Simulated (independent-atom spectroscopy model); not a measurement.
## BaAs₃: electron-excited X-ray lines

Material: BaAs₃, density 5.319 g/cm³ (from a DFT-relaxed cell). Line intensities are computed for a thin foil, without absorption or detector efficiency. Only a fixed set of main lines is modelled (Kα, Kβ; from Sc Lℓ, Lη, Lα, Lβ1-4,6,15, Lγ1-3; from Gd Mα and Mβ, which are rough), and Siegbahn partners within 80 eV are merged at their weighted mean. Lines under 0.5 % are left out.

Conditions: 60 keV beam, spectrum up to 20 keV.

Peaks as energy (keV) (assignment, relative intensity): 1.120 (As Lℓ, 4.7), 1.155 (As Lη, 1.8), 1.282 (As Lα1,2, 100.0), 1.317 (As Lβ1, 42.2), 1.384 (As Lβ3,4, 5.9), 3.954 (Ba Lℓ, 1.0), 4.465 (Ba Lα1,2, 26.5), 4.827 (Ba Lβ1, 11.6), 4.897 (Ba Lβ3,4, 4.5), 5.157 (Ba Lβ2,15, 4.2), 5.531 (Ba Lγ1, 1.9), 5.804 (Ba Lγ2,3, 1.0), 10.532 (As Kα1,2, 56.5), 11.724 (As Kβ1,3, 8.3).

Problem. How do the shares of the listed intensity compare with the atomic fractions?

Solution. As: 81.2 % of the intensity, 75.0 % of the atoms; Ba: 18.8 % of the intensity, 25.0 % of the atoms. Ionisation cross sections and fluorescence yields differ from line to line.
